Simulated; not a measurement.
An input:

Input:
```yaml
crystal:
  lattice:
    - [3.1139015134, 0.0, 0.0]
    - [-1.5569507567, 2.6967178155, 0.0]
    - [0.0, 0.0, 13.95813]
  atoms:
    - { symbol: In, position: [0.3333333333, 0.6666666667, 0.75] }
    - { symbol: In, position: [0.6666666667, 0.3333333333, 0.25] }
    - { symbol: Mo, position: [0.3333333333, 0.6666666667, 0.086] }
    - { symbol: Mo, position: [0.6666666667, 0.3333333333, 0.586] }
    - { symbol: Mo, position: [0.6666666667, 0.3333333333, 0.914] }
    - { symbol: Mo, position: [0.3333333333, 0.6666666667, 0.414] }
    - { symbol: C, position: [0.0, 0.0, 0.0] }
    - { symbol: C, position: [0.0, 0.0, 0.5] }
kpoints:
  mp_grid: { grid: [9, 9, 2] }
basis: { xc_grid: 2 }
hamiltonian:
  xc: pbesol
  pseudopotentials: { paw: { folder: ./paw }, kind: paw }
scf:
  occupations: { method: gaussian, width: 0.05 }
relax:
  f_tol: 0.02
  max_steps: 150
  cell: {}
output: { eigenvalues: true }
```

Question: How many symmetry operations and irreducible k-points will the run report?

Answer: 24 operations, 24 of 162 k-points.

Question: With a cutoff of 420 eV, how many plane waves at Γ?

Answer: 2231.

It took very roughly 80 core-seconds on shared server cores.

Space group P6_3/mmc. The start of the workflow was typed in or built on a structure type; neither database checked (COD, Materials Project) lists it. Whether it is the stable phase at ambient conditions was not checked. The PBEsol relaxation kept the symmetry of its start; its stability against distortions is not shown here. The run is not spin-polarised.

Potentials: the earlier of the program's two PAW sets. The files were generated under PBE; for other functionals the program regenerates the frozen cores, and for LDA and PBEsol the local potential too.

The program is a plane-wave DFT code.
